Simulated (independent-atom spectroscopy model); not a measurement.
Calculated thin-foil intensities (RBEB ionisation, xraylib yields and rates) for an ideal detector. Only a fixed set of main lines is modelled (Kα, Kβ; from Sc Lℓ, Lη, Lα, Lβ1-4,6,15, Lγ1-3; from Gd Mα and Mβ, which are rough), and Siegbahn partners within 80 eV are merged at their weighted mean. Lines under 0.5 % are left out. Conditions: 80 keV beam, spectrum up to 40 keV.

**Question.** Which composition gives this spectrum?

```
energy (keV)  relative intensity
       0.677               100.0
       3.313                17.3
       3.335                 1.2
       3.590                 2.0
       3.768                31.2
       4.029                14.0
       4.101                 5.7
       4.302                 4.2
       4.572                 1.9
       4.829                 1.2
      27.202                 1.7
      27.472                 3.1
      30.978                0.89
```

In this model the signal per atom, relative to the largest, is 0.642 for the peak at 0.677, 1.00 for the peak at 3.313, 0.902 for the peak at 3.768.

A. K₂Te₂F₉
B. KTeF₅
C. K₂Te₃F₁₁
D. KTe₂F₉

**Answer.** D. Assignments: 0.677 F Kα1,2, 3.313 K Kα1,2, 3.335 Te Lℓ, 3.590 K Kβ1,3, 3.768 Te Lα1,2, 4.029 Te Lβ1, 4.101 Te Lβ3,4, 4.302 Te Lβ2,15, 4.572 Te Lγ1, 4.829 Te Lγ2,3, 27.202 Te Kα2, 27.472 Te Kα1, 30.978 Te Kβ1,3. Intensity over signal per atom gives F 100.0/0.642 ≈ 160, K 17.3/1.00 ≈ 17, Te 31.2/0.902 ≈ 35, in the ratio 9 : 1 : 2.
